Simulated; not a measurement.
A starting guess for WC:

```yaml
crystal:
  lattice:
    - [2.90650, 0.00000, 0.00000]
    - [-1.45325, 2.51710, 0.00000]
    - [0.00000, 0.00000, 2.83660]
  atoms:
    - { symbol: W, position: [0.00000, 0.00000, 0.00000] }
    - { symbol: C, position: [0.66667, 0.33333, 0.50000] }
```

### Question
What pressure does the unnamed program at the PBE level (PAW) find here?

### Answer
5.6 GPa.

### Question
Cell and atoms are relaxed under the start's symmetry. What changes?

### Answer
The volume grows by 1.4 % and the energy changes by -3 meV/atom; space group P-6m2. Structure at the end of this first relaxation, on a coarse k-mesh:
```yaml
crystal:
  lattice:
    - [2.92233, 0.00000, 0.00000]
    - [-1.46117, 2.53081, 0.00000]
    - [0.00000, 0.00000, 2.84654]
  atoms:
    - { symbol: W, position: [0.00000, 0.00000, 0.00000] }
    - { symbol: C, position: [0.66667, 0.33333, 0.50000] }
```

Symmetry was held in the PBE relaxation. No spin polarisation was allowed. Spin–orbit coupling is left out wherever it is not named.

Potentials: the later of the program's two PAW sets.
